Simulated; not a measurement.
Problem. Each is relaxed and computed with PBEsol in a plane-wave PAW code. Which is the only metal?
(A) SiNi, P2_13 (Si on 4a, Ni on 4a)
(B) NiCl2, R-3m (Ni on 3a, Cl on 6c)
(C) SiC, P6_222 (Si on 3d, C on 3c)
(D) SiBi2O5, Cmc2_1 (Pearson symbol oS32)

Solution. A, SiNi, P2_13 (Si on 4a, Ni on 4a). SiNi: metal; SiC: gap 0.77 eV (indirect); SiBi2O5: gap 2.70 eV; NiCl2: gap 0.87 eV (indirect). Spin orders computed, not proven ground states: NiCl2, R-3m (Ni on 3a, Cl on 6c) ferromagnetic. Typed or built starts, not in the databases checked: SiC, P6_222 (Si on 3d, C on 3c). Not the usual ambient phase: SiNi, P2_13 (Si on 4a, Ni on 4a); SiC, P6_222 (Si on 3d, C on 3c). Standing as an ambient phase not checked: SiBi2O5, Cmc2_1 (Pearson symbol oS32); NiCl2, R-3m (Ni on 3a, Cl on 6c). Weakly bound layers, chains or molecules computed without a dispersion correction, so cells and soft constants are ill determined: NiCl2, R-3m (Ni on 3a, Cl on 6c). All cells were relaxed under the symmetry of their starts (and spin orders); stability against distortions was not tested throughout. Rows with no word on spin ran without spin polarisation. Scalar-relativistic: spin–orbit coupling is off unless named, which matters more the heavier the elements.

Potentials: the later of the program's two PAW sets.
